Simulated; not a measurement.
Input:

Input:
```yaml
crystal:
  lattice:
    - [0.0, 2.600788744, 2.600788744]
    - [2.600788744, 0.0, 2.600788744]
    - [2.600788744, 2.600788744, 0.0]
  atoms:
    - { symbol: Pt, position: [0.0, 0.0, 0.0] }
    - { symbol: W, position: [0.5, 0.5, 0.5] }
kpoints:
  mp_grid: { grid: [14, 14, 14] }
  band_path:
    path:
      - [[0.0, 0.0, 0.0], [0.5, 0.0, 0.5], [0.625, 0.25, 0.625]]  # Γ-X-U
      - [[0.375, 0.375, 0.75], [0.0, 0.0, 0.0], [0.5, 0.5, 0.5], [0.5, 0.25, 0.75], [0.5, 0.0, 0.5]]  # K-Γ-L-W-X
    npoints: 18
basis: { xc_grid: 2 }
hamiltonian:
  xc: pbesol
  pseudopotentials: { paw: { folder: ./paw }, kind: paw }
scf:
  n_extra_bands: 8
  convergence: { dr2_threshold: 0.0000000001 }
  occupations: { method: gaussian, width: 0.1 }
checkpoint: { write: metal.run }
output:
  forces: true
  stress: true
  eigenvalues: true
  cutoff_correction: 700 eV
  dos:
    e_range: [-15.0, 12.0]
    de: 0.05
    nscf_kmesh: { grid: [21, 21, 21] }
    projected: { site_lists: { cell: [Pt, W] } }
```

Output (shortened):

```
Pseudopotential: Pt, paw, valence charge 18
Pseudopotential: W, paw, valence charge 14
Functional definition: PBEsol
Crystal: 2 atoms, lattice volume = 35.184 Å³
Basis set: ecut = 420 eV, 701 PW (Γ), exchange–correlation on 50×50×50 points (8 copies of the dense FFT grid, shifted against one another)
Bands: 24, of which v1, the nominal top of the filled ones, is band 16 counted from 1 (15 counted from 0)
Symmetry: 48 space group operations
Space group: Fm-3m (ITA 225), of the structure as read, at distance tolerance 3.3e-5 Å
k-points: 104 of 2744
SCF iter   1: F=—  HF=-22641.832314 eV  |F-HF|=—  |Δ(HF+E_count)|=         —  Δρ=8.61e-2  dr2=2.53e0  ethr=3.10e-3  ⟨swp⟩=4.5  Hψ=9779  notcnv=0  defer=16
preconditioner: auto → Kerker (q_TF=auto, 2.686 Å⁻¹)
SCF iter   2: F=—  HF=-22641.307193 eV  |F-HF|=—  |Δ(HF+E_count)|=   5.25e-1  Δρ=4.48e-2  dr2=6.28e-1  ethr=3.10e-3  ⟨swp⟩=2.2  Hψ=4126  notcnv=0  defer=234
SCF iter   3: F=—  HF=-22641.136966 eV  |F-HF|=—  |Δ(HF+E_count)|=   1.70e-1  Δρ=6.73e-3  dr2=1.36e-2  ethr=1.96e-3  ⟨swp⟩=2.0  Hψ=3602  notcnv=0  defer=238
SCF iter   4: F=—  HF=-22641.134773 eV  |F-HF|=—  |Δ(HF+E_count)|=   2.19e-3  Δρ=1.15e-3  dr2=5.44e-4  ethr=4.24e-5  ⟨swp⟩=1.1  Hψ=3335  notcnv=0  defer=230
SCF iter   5: F=—  HF=-22641.134685 eV  |F-HF|=—  |Δ(HF+E_count)|=   8.85e-5  Δρ=3.25e-4  dr2=3.20e-5  ethr=1.70e-6  ⟨swp⟩=2.0  Hψ=3049  notcnv=0  defer=230
SCF iter   6: F=—  HF=-22641.134679 eV  |F-HF|=—  |Δ(HF+E_count)|=   6.35e-6  Δρ=5.56e-5  dr2=7.47e-7  ethr=1.00e-7  ⟨swp⟩=2.0  Hψ=3631  notcnv=0  defer=230
SCF iter   7: F=—  HF=-22641.134678 eV  |F-HF|=—  |Δ(HF+E_count)|=   4.42e-7  Δρ=8.56e-6  dr2=1.97e-8  ethr=2.33e-9  ⟨swp⟩=1.0  Hψ=2297  notcnv=0  defer=230
SCF iter   8: F=—  HF=-22641.134678 eV  |F-HF|=—  |Δ(HF+E_count)|=   2.46e-9  Δρ=1.89e-6  dr2=1.58e-9  ethr=6.15e-11  ⟨swp⟩=2.4  Hψ=3849  notcnv=0  defer=230
SCF iter   9: F=-22641.134678 eV  HF=-22641.134678 eV  |F-HF|=0.00e0  |Δ(HF+E_count)|=  1.38e-10  Δρ=2.46e-7  dr2=1.24e-11  ethr=1.00e-12  ⟨swp⟩=8.1  Hψ=10625  notcnv=0
SCF 1 converged in 9 iterations: F = -22641.134678 eV  dr2 = 1.24e-11
NSCF: frozen V_eff on 110 k-points
NSCF: frozen V_eff on 286 k-points
SCF converged after 9 iterations
Free energy (F): -22641.134678 eV
Harris-Foulkes:  -22641.134678 eV  (|F-HF|=0.00e0)
Internal energy: -22641.118701 eV  (E = F + TS)
E sigma→0 (E₀):  -22641.126689 eV
Entropy (-TS):   -0.015978 eV (-7.989 meV/atom)
Estimated correction to a cutoff of 700 eV: -0.004094 eV
Fermi energy:    20.012598 eV
--- Per-component energies (eV) ---
  E_band       = -328.845621
  E_kinetic    = 1016.472367
  E_local      = -2435.469831  (includes V_loc(G=0)·N_el)
  E_nonlocal   = 184.981126
  E_hartree    = 946.301318
  E_xc         = -495.660457
  E_vxc        = -500.422723  (∫ρ·V_xc dr)
  E_paw        = -17798.018481  (= ΣΔE_a)
  E_vpaw       = -487.010293  (= ΣTr[D̂ρ^β])
  E_aug_tail   = 0.001245  (compensation charges beyond the density's cutoff)
  E_ewald      = -4060.234876
  E_core_change = 0.508889  (= ΣΔE_core)
  E_smearing   = -0.015978  (= −TS)
  E_closure    = 0.000000  (closes the sum)
  Σ components = -22641.134678   (vs F -22641.134678, Δ=0.00e0)
  [band-id]    e_kinetic+e_local+e_nonlocal+2·e_hartree+e_vxc+e_vpaw+e_augmentation_tail = -328.845474   (vs E_band -328.845621, Δ=1.47e-4)
--- Forces (eV/Å), atoms counted from 1 ---
  atom   1  Pt     0.00000000     0.00000000     0.00000000
  atom   2  W      0.00000000     0.00000000     0.00000000
  max |Σ_I F_I| component: 0.0 eV/Å
--- Stress (GPa, compression-positive) ---
        0.010090       0.000000       0.000000
        0.000000       0.010090       0.000000
        0.000000       0.000000       0.010090
  P = ⅓ Tr σ = 0.0101 GPa (0.101 kbar)
--- Band table (eV; the first three rows and the last of 104) ---
  k-point 0: bands = ["-79.3931", "-54.8611", "-33.5091", "-33.5091", "-33.5091", "-18.9863", "-18.9863", "-18.9863", "10.4349", "13.6554", "13.6554", "14.3224", "14.3224", "14.3224", "21.7866", "21.7866", "21.7866", "24.2335", "24.2335", "27.7782", …
  k-point 1: bands = ["-79.3931", "-54.8610", "-33.5095", "-33.5091", "-33.5091", "-18.9911", "-18.9880", "-18.9880", "10.5568", "13.7227", "13.7227", "14.3295", "14.3874", "14.3874", "21.6467", "21.7079", "21.7079", "23.8806", "23.8806", "27.9738", …
  k-point 2: bands = ["-79.3930", "-54.8609", "-33.5108", "-33.5092", "-33.5092", "-19.0044", "-18.9928", "-18.9928", "10.9170", "13.9219", "13.9219", "14.3558", "14.5784", "14.5784", "21.2502", "21.4620", "21.4620", "23.0541", "23.0541", "27.7008", …
  k-point 103: bands = ["-79.3925", "-54.8586", "-33.5247", "-33.5222", "-33.5122", "-19.0359", "-19.0309", "-19.0233", "14.1046", "14.1953", "14.6389", "14.9605", "15.9576", "16.9935", "18.6506", "19.7219", "20.3790", "20.8282", "22.3662", "22.9969", …
```

Cost: about 15 core-seconds (a rough figure) on shared cores.

The start of the workflow was typed in or built on a structure type; neither database checked (COD, Materials Project) lists it. Whether it is the stable phase at ambient conditions was not checked. The cell was relaxed with PBEsol under the symmetry of its start; of distortions, only those at the zone centre were tested. The run is not spin-polarised. Its formation energy is positive at this level, so the cell may be metastable or incomplete. Spin–orbit coupling is left out wherever it is not named.

Potentials: the earlier of the program's two PAW sets. The files were generated under PBE; for other functionals the program regenerates the frozen cores, and for LDA and PBEsol the local potential too.

The program is a plane-wave DFT code.
